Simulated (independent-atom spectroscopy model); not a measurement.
CeCdPt: ion backscattering

Material: CeCdPt, density 10.732 g/cm³ (from a DFT-relaxed cell). Calculated for a thin film: kinematic factor at the mean atomic weight, Rutherford cross section in the laboratory frame with L'Ecuyer screening, area = atoms × cross section. Energy loss, isotope splitting and nuclear resonances are left out, resolution is ideal, and atoms about as light as the ion give no peak.

Input settings:

```yaml
task: "rbs"
elements: ["Ce", "Cd", "Pt"]
counts: [1, 1, 1]
density: 10.732   # g/cm^3
ion: "He"
ion_energy: 2.0   # MeV
scattering_angle: 170   # deg
```

Conditions: 2 MeV ⁴He ions, scattering angle 170°.

```
energy (keV)  assignment  relative intensity  kinematic factor  cross section (b/sr)
        1736          Cd                38.1            0.8681                  3.00
        1786          Ce                55.6            0.8928                  4.37
        1844          Pt               100.0            0.9218                  7.87
```
